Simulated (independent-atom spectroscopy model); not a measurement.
**Electron backscattering and penetration of Tb₆Fe₂₃**

Material: Tb₆Fe₂₃, density 8.427 g/cm³ (from a DFT-relaxed cell). Monte Carlo simulation with 6000 electron tracks, free-atom Dirac elastic cross sections and the Joy-Luo stopping power; no straggling, secondaries or channelling.

Beam tilt 0° from the normal.

```tsv
beam (keV)	backscatter coefficient	mean exit energy / beam energy	depth holding 99 % of tracks (nm)	median deposition depth (nm)	radius holding 90 % of exits (nm)
5	0.34	0.71	120	38	64
7	0.35	0.71	210	62	110
25	0.35	0.72	1600	490	870
```

Run: 1.2 s of CPU time on 1 thread of Intel(R) Xeon(R) Processor @ 2.60GHz (shared host), peak memory 0.87 GiB.
